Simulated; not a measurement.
Space group P6₄22 (No. 181); a = b = 3.1119 Å, c = 7.3510 Å, α = β = 90.00°, γ = 120.00°

```json
[
 {"atom": "Ga", "site": "3d", "symmetry": "222", "x": "0.5000", "y": "0.0000", "z": "0.5000"},
 {"atom": "N", "site": "3c", "symmetry": "222", "x": "0.5000", "y": "0.0000", "z": "0.0000"}
]
```

With the formal charges Ga +3, N -3, give the electrostatic site potentials and the Ewald energy per formula unit.

Ewald energy -107.14 eV per GaN (-10337 kJ/mol). Potentials: Ga (3d) -35.71 V, N (3c) 35.71 V (zero of potential: the cell average). This is the point-charge term alone, without repulsion, polarisation or covalency.

Relaxed structure: r2SCAN+D4, not spin-polarised. The cell is a decorated prototype, which may or may not be a known phase. By spglib and pymatgen, symprec 0.01 Å.
